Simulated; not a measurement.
Simulated powder pattern, Cu Kα, λ = 1.54184 Å (kinematic, ideal powder, no thermal factors, no anomalous dispersion; the 30 strongest lines at most, above 1 %, up to 2θ = 90°):

```
2θ (°)  I/Imax (%)
------  ----------
21.70          3.9
30.80           94
30.94          100
36.36          3.4
37.99          2.2
38.22          1.3
44.22           62
49.87          1.8
54.77           25
54.86           42
55.12           20
64.17           16
64.49           18
72.94           16
73.16           18
81.24          7.8
81.82          3.2
89.28           11
89.35           13
89.57           10
89.93           10
```

The pattern belongs to a structure relaxed with DFT-PBEsol with PAW potentials.

**Question.** Which of these materials gives this?
(A) SrZrO3, R3c (Sr on 6a, Zr on 6a, O on 18b)
(B) P, black phosphorus
(C) Ag, P6/mmm (Ag on 2e, Ag on 2d, Ag on 3f)
(D) Lu, hcp (Mg type)

**Answer.** A, SrZrO3, R3c (Sr on 6a, Zr on 6a, O on 18b)

**Question.** Give the lattice parameters.

**Answer.** a = 5.806 Å, c = 14.127 Å.

The start of the workflow was typed in or built on a structure type; neither database checked (COD, Materials Project) lists it. COD files the formula under space group No. 62, 63, 221, so this cell is another polymorph or a model. Whether it is the stable phase at ambient conditions was not checked. The cell was relaxed with PBEsol under the symmetry of its start; phonons on a q-mesh show no instability. The run is not spin-polarised.

Potentials: the earlier of the program's two PAW sets. The files were generated under PBE; for other functionals the program regenerates the frozen cores, and for LDA and PBEsol the local potential too.
